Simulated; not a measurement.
Values for one crystal, relaxed and computed with plane-wave PAW HSE06; other levels are named.

```yaml
volume_per_atom: 33.76 Å³
band_gap: 3.27 eV (direct)
Bulk modulus (Birch–Murnaghan fit): 37.0 GPa
valence_band_maximum: at Γ
Pressure derivative B′: 4.1
conduction_band_minimum: at Γ
```

Q: Which compound is it?
A. CuCl, zinc blende
B. PbS, rock salt
C. MgTe, zinc blende
D. MgSe, wurtzite

A: C, MgTe, zinc blende

Space group F-43m (zinc blende). The HSE06 relaxation kept the symmetry of its start. The hybrid was solved on a coarse mesh, the path and, where they were found, the r²SCAN edge points; its band edges are the extreme levels among these. Scalar-relativistic: spin–orbit coupling is off unless named, which matters more the heavier the elements.

Potentials: the later of the program's two PAW sets.
